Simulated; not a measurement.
Ti3InN (anti-perovskite)

```xyz
5
Lattice="4.1497 0.0000 0.0000 0.0000 4.1497 0.0000 0.0000 0.0000 4.1497" Properties=species:S:1:pos:R:3 pbc="T T T"
Ti     0.0000     2.0749     2.0749
Ti     2.0749     0.0000     2.0749
Ti     2.0749     2.0749     0.0000
In     0.0000     0.0000     0.0000
N      2.0749     2.0749     2.0749
```

The slice is a {100} plane (indices of the conventional cell) through the point (0.500, 0.500, 0.500) (fractional), spanned by u = [100] and v = [010] in vectors of this cell: u (4.15 Å) and v (4.15 Å, at 90° to u). It covers one period; positions are fractions (u, v).

Computed with PBEsol (plane waves to 420 eV, PAW, scalar-relativistic). k mesh 11×11×11. These are valence fields of a PAW run, semicore shells included where kept as valence: close to a nucleus they are smooth pseudo fields. At this level Ti3InN is a metal, with a sizeable density of states at the Fermi level (0.94 states/eV per atom). This structure of Ti3InN comes from the Materials Project and wasn't matched to a measured cell, so whether it has been observed is unchecked. Ti3InN is run without spin polarisation. Ti3InN was relaxed with its symmetry unable to fall.

Problem. What is the valence density on the shortest Ti–N line in this plane (2.07 Å), at its midpoint?

Solution. 0.54 e/Å³.

Problem. What is the ELF at the midpoint of the shortest Ti–N line in this plane (2.07 Å)?

Solution. 0.17.

Problem. Sketch the electron localisation function (ELF) on this plane as a map.

Solution. 
```
|xxx9950057xxxxx7500599xx|
|xx999500477xxx774005999x|
|999985102677777620158999|
|999864100356665300146899|
|655542100012321000124555|
|000111100000000000111100|
|000000011000000011000000|
|554200012221112221000245|
|777630002333333320003677|
|xx775100234444432001577x|
|xxx7620013455543100267xx|
|xxx7630013455543100367xx|
|xxx7620013455543100267xx|
|xx775100234444432001577x|
|777630002333333320003677|
|554200012221112221000245|
|000000011000000011000000|
|000111100000000000111100|
|655542100012321000124555|
|999864100356665300146899|
|999985102677777620158999|
|xx999500477xxx774005999x|
|xxx9950057xxxxx7500599xx|
|xxx9960057xxxxx7500699xx|
```
Scale: ten equal steps from 0.11 (start of '0') to 0.81 (end of '9'), in the order '0123456789'. Values: electron localisation function (ELF). The map has 24 points along u (one character each, u = 0 at the left) and 24 along v (v = 0 in the bottom row). Points within 0.4 Å of a nucleus are blanked (x), as the pseudised field means little there.
